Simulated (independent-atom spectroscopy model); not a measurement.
**Angle-resolved photoemission from 4.9 nm Si₃N₄ on SiO₂**

Calculated: angle-resolved photoelectron peak ratio of a uniform film on a substrate, with effective attenuation lengths from TPP-2M inelastic mean free paths (nominal band gaps) corrected for elastic scattering by the single-scattering albedo, Dirac-Hartree-Slater cross sections, magic-angle geometry in the dipole approximation. Angles are from the surface normal. Film Si₃N₄ (2.84 g/cm³) on SiO₂ (2.2 g/cm³), photon energy 1486.7 eV, peaks N 1s (film) and O 1s (substrate).

Attenuation lengths: 2.34 nm for the film peak in the film, 2.10 nm for the substrate peak in the film and 2.59 nm in the substrate.

The ratio is R = R∞·[1 − exp(−d/(L_f cos θ))]/exp(−d/(L_s cos θ)), with L_f and L_s the first two lengths and R∞ = 0.6151 the ratio of the bulk signals, which holds the third.

```
emission angle (°)  film/substrate ratio
                 0                  5.58
                10                  5.81
                20                  6.60
                30                  8.33
                40                  12.2
                45                  15.9
                50                  22.4
                55                  35.2
```
